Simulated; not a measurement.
LuN (rock salt) was relaxed and computed twice (plane waves, PAW), once with PBE and once with r²SCAN.

```csv
,run 1,run 2
cell,"a = 4.7620 Å, b = 4.7620 Å, c = 4.7620 Å, α = 90.00°, β = 90.00°, γ = 90.00°","a = b = c = 4.7370 Å, α = β = γ = 90.00°"
gap (eV),none,0.20
ΔH_f (eV/atom),-1.75,-2.07
```

Task: Which run used which functional?

Result: Run 1 is PBE, run 2 is r²SCAN.

Standing as an ambient phase not checked: LuN, rock salt. All cells were relaxed under the symmetry of their starts (and spin orders); stability against distortions was not tested throughout. Spin–orbit coupling is left out wherever it is not named.

Potentials: the later of the program's two PAW sets.

The program is a plane-wave DFT code.

Formation energies count from the lowest solids of the elements computed at the same level, not from gases.
